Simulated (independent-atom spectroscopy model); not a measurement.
Simulated microprobe data: single-scattering Monte Carlo (8000 tracks, Dirac elastic cross sections, Joy-Luo stopping), k-ratios against notional pure-element standards, absorption on the way out, no fluorescence or Coster-Kronig feeding. H to Be give no line.

Task: At 25 keV and take-off angle 52.5° a compound of density 7.722 g/cm³ gives the k-ratios Gd Lα 0.675, Ga Kα 0.311. It holds only these elements. What is its simplest formula?

Result: The composition follows by iterating the matrix correction: GdGa, with mass fractions Gd 69.3 %, Ga 30.7 %. The matrix corrections, mass fraction over k-ratio, are Gd 1.03, Ga 0.99; the escaping fractions of the generated X-rays are Gd 0.92, Ga 0.91.

Run: 0.88 s of CPU time on 1 thread of Intel(R) Xeon(R) Processor @ 2.60GHz (shared host), peak memory 0.87 GiB. The time includes the standards where they had not yet been cached.
